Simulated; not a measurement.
LiPS3 in space group C2/m (No. 12; Pearson symbol mS20) at seven volumes, PBE in a plane-wave PAW code, shape and atoms relaxed at each. One row is withheld.

| V (Å³/atom) | P (GPa) | gap on the k-mesh (eV) |
|---|---|---|
| 20.194 | 1.56 | 1.74 |
| 20.860 | 0.87 | 1.75 |
| 21.526 | 0.37 | 1.76 |
| 22.191 | 0.00 | 1.77 |
| 22.857 | -0.24 | 1.78 |
| 23.523 | -0.38 | 1.76 |
| 24.189 | ? | ? |

### Question
Fit the shown pressures and predict the withheld one.

### Answer
P = (3/2)B₀(x^(7/2) − x^(5/2))[1 + (3/4)(B′ − 4)(x − 1)] with x = (V₀/V)^(2/3). Least squares on the six rows gives V₀ = 22.205 Å³/atom, B₀ = 9.7 GPa, B′ = 12.13. At V = 24.189, x = 0.9445 and P = -0.46 GPa. The run itself gave -0.48 GPa.

### Question
Do the same for the gap.

### Answer
A parabola in y = ln(V/V₀) gives E_g = 1.77 + (0.1)y + (-3)y² eV; at y = 0.0856 that is 1.76 eV. The run gave 1.72 eV.

The workflow started from an entry of the Crystallography Open Database (COD). Its standing as an ambient phase is unchecked. Symmetry was held in the PBE relaxation; its stability against distortions is not shown here.

Potentials: the later of the program's two PAW sets.
